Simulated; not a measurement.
CeO2:
Space group Fm-3m (No. 225); a = b = c = 5.464 Å, α = β = γ = 90.00°

```tsv
atom	site	symmetry	x	y	z
Ce	4a	m-3m	0.0000	0.0000	0.0000
O	8c	-43m	0.2500	0.2500	0.2500
```
(The calculation used a cell of 3 atoms; values per cell refer to that cell.)

Relaxed with PBE.

Q: Which orbitals make up the states near the band edges at the PBE level (PAW)?

A: Top 1 eV of the valence band: O 2p 81 %, Ce 4f 13 %. Bottom 1 eV of the conduction band: Ce 4f 93 %, O 2p 5 %. Projections are on Löwdin-orthogonalised atomic valence shells; empty p or d shells of many metals are not among them.

Q: Tabulate the density of states.

A: States/eV per cell of 3 atoms, in 0.25 eV bins, energy from the valence-band maximum.

| E (eV) | total | Ce 4f | O 2p | Ce 5d |
|---|---|---|---|---|
| -7.88 | 0.00 | 0.00 | 0.00 | 0.00 |
| -7.63 | 0.00 | 0.00 | 0.00 | 0.00 |
| -7.38 | 0.00 | 0.00 | 0.00 | 0.00 |
| -7.13 | 0.00 | 0.00 | 0.00 | 0.00 |
| -6.88 | 0.00 | 0.00 | 0.00 | 0.00 |
| -6.63 | 0.00 | 0.00 | 0.00 | 0.00 |
| -6.38 | 0.00 | 0.00 | 0.00 | 0.00 |
| -6.13 | 0.00 | 0.00 | 0.00 | 0.00 |
| -5.88 | 0.00 | 0.00 | 0.00 | 0.00 |
| -5.63 | 0.00 | 0.00 | 0.00 | 0.00 |
| -5.38 | 0.00 | 0.00 | 0.00 | 0.00 |
| -5.13 | 0.00 | 0.00 | 0.00 | 0.00 |
| -4.88 | 0.00 | 0.00 | 0.00 | 0.00 |
| -4.63 | 0.00 | 0.00 | 0.00 | 0.00 |
| -4.38 | 0.00 | 0.00 | 0.00 | 0.00 |
| -4.13 | 0.00 | 0.00 | 0.00 | 0.00 |
| -3.88 | 0.00 | 0.00 | 0.00 | 0.00 |
| -3.63 | 0.55 | 0.00 | 0.36 | 0.16 |
| -3.38 | 1.29 | 0.01 | 0.88 | 0.35 |
| -3.13 | 2.09 | 0.03 | 1.45 | 0.52 |
| -2.88 | 3.97 | 0.07 | 2.80 | 0.94 |
| -2.63 | 4.23 | 0.07 | 3.00 | 0.95 |
| -2.38 | 2.40 | 0.08 | 1.75 | 0.48 |
| -2.13 | 3.51 | 0.16 | 2.64 | 0.49 |
| -1.88 | 3.59 | 0.21 | 2.77 | 0.39 |
| -1.63 | 2.67 | 0.20 | 2.07 | 0.24 |
| -1.38 | 2.70 | 0.27 | 2.11 | 0.17 |
| -1.13 | 4.17 | 0.53 | 3.24 | 0.23 |
| -0.88 | 5.08 | 0.77 | 3.95 | 0.20 |
| -0.63 | 4.01 | 0.62 | 3.15 | 0.13 |
| -0.38 | 4.82 | 0.55 | 3.98 | 0.14 |
| -0.13 | 2.94 | 0.30 | 2.49 | 0.05 |
| 0.12 | 0.00 | 0.00 | 0.00 | 0.00 |
| 0.37 | 0.00 | 0.00 | 0.00 | 0.00 |
| 0.62 | 0.00 | 0.00 | 0.00 | 0.00 |
| 0.87 | 0.00 | 0.00 | 0.00 | 0.00 |
| 1.12 | 0.00 | 0.00 | 0.00 | 0.00 |
| 1.37 | 0.00 | 0.00 | 0.00 | 0.00 |
| 1.62 | 0.00 | 0.00 | 0.00 | 0.00 |
| 1.87 | 5.07 | 4.99 | 0.02 | 0.06 |
| 2.12 | 23.68 | 23.23 | 0.31 | 0.09 |
| 2.37 | 13.55 | 12.26 | 1.06 | 0.11 |
| 2.62 | 8.65 | 7.31 | 1.12 | 0.08 |
| 2.87 | 4.15 | 3.36 | 0.67 | 0.03 |
| 3.12 | 0.89 | 0.68 | 0.21 | 0.00 |
| 3.37 | 0.00 | 0.00 | 0.00 | 0.00 |
| 3.62 | 0.00 | 0.00 | 0.00 | 0.00 |
| 3.87 | 0.00 | 0.00 | 0.00 | 0.00 |
| 4.12 | 0.00 | 0.00 | 0.00 | 0.00 |
| 4.37 | 0.00 | 0.00 | 0.00 | 0.00 |
| 4.62 | 0.00 | 0.00 | 0.00 | 0.00 |
| 4.87 | 0.00 | 0.00 | 0.00 | 0.00 |
| 5.12 | 0.00 | 0.00 | 0.00 | 0.00 |
| 5.37 | 0.00 | 0.00 | 0.00 | 0.00 |

Symmetry was held in the PBE relaxation. No spin polarisation was allowed. The 4f shell is in the valence. No Hubbard U is applied. Spin–orbit coupling is left out wherever it is not named.

Potentials: the later of the program's two PAW sets.
